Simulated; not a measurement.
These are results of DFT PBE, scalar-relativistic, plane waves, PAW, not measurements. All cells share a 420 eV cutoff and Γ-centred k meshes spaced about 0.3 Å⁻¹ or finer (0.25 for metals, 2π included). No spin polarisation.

The zero of energy is the elements' standard structures at the same level; no fitted shifts are applied. The references include grey tin.

These are static total energies at zero pressure. For metals, differences of a few meV/atom aren't resolved. Spin–orbit coupling, which can matter for Bi and Te, is left out. The reference form of Te is held partly by dispersion forces, which this level lacks.

The competitors are the elements and 14 reference phases of this chemical system (from databases or known types, among them Bi2Te, Bi2Te3, Bi4Te3, Bi8Te9, BiTe, BiTe3, Sn3Bi, Sn3Te), relaxed at the same level; other known phases may be missing.

Question: Suggest a crystal containing Sn, Bi and Te that lies within 0.1 eV/atom of the hull of database phases or under it, and is metallic.

Answer: SnBi₄Te, space group P3m1 (No. 156), at -0.076 eV/atom against the elements, with no gap on its mesh. Sn is surrounded by 3 Te at 3.04 Å and 3 Bi at 3.48 Å; around Bi on its first site lie 3 Bi at 3.09 Å and 3 Te at 3.64 Å; Bi on its second site is surrounded by 3 Bi at 3.09 Å and 3 Bi at 3.61 Å; Te is surrounded by 3 Sn at 3.04 Å and 3 Bi at 3.64 Å; 2 more sites not described.

```cif
data_structure
_symmetry_space_group_name_H-M 'P3m1'
_symmetry_Int_Tables_number 156
_cell_length_a 4.5390
_cell_length_b 4.5390
_cell_length_c 12.1118
_cell_angle_alpha 90.000
_cell_angle_beta 90.000
_cell_angle_gamma 120.000
_cell_volume 216.10
loop_
_atom_site_label
_atom_site_type_symbol
_atom_site_symmetry_multiplicity
_atom_site_Wyckoff_symbol
_atom_site_fract_x
_atom_site_fract_y
_atom_site_fract_z
_atom_site_occupancy
Sn1 Sn 1 b 0.33333 0.66667 0.43020 1
Bi1 Bi 1 a 0.00000 0.00000 0.76516 1
Bi2 Bi 1 b 0.33333 0.66667 0.90101 1
Bi3 Bi 1 c 0.66667 0.33333 0.10553 1
Bi4 Bi 1 a 0.00000 0.00000 0.24135 1
Te1 Te 1 c 0.66667 0.33333 0.55674 1
```

The lowest competing mixture:

```
phase      space group             source  share of atoms  ΔE_f (eV/atom)
   Bi                -            element          0.6667         -0.0015
 SnTe  Fm-3m (No. 225)  Materials Project          0.3333          -0.288
```

The lowest database cell of Bi (-0.0015) lies slightly below the reference, hence the non-zero entry.

The candidate lies 21 meV/atom above it. The candidate matches no cell in the subsets of the Crystallography Open Database and the Materials Project at hand. Such a margin is small enough for a metastable phase. Phonons aren't part of this comparison. Other answers may fit too; this one was computed.
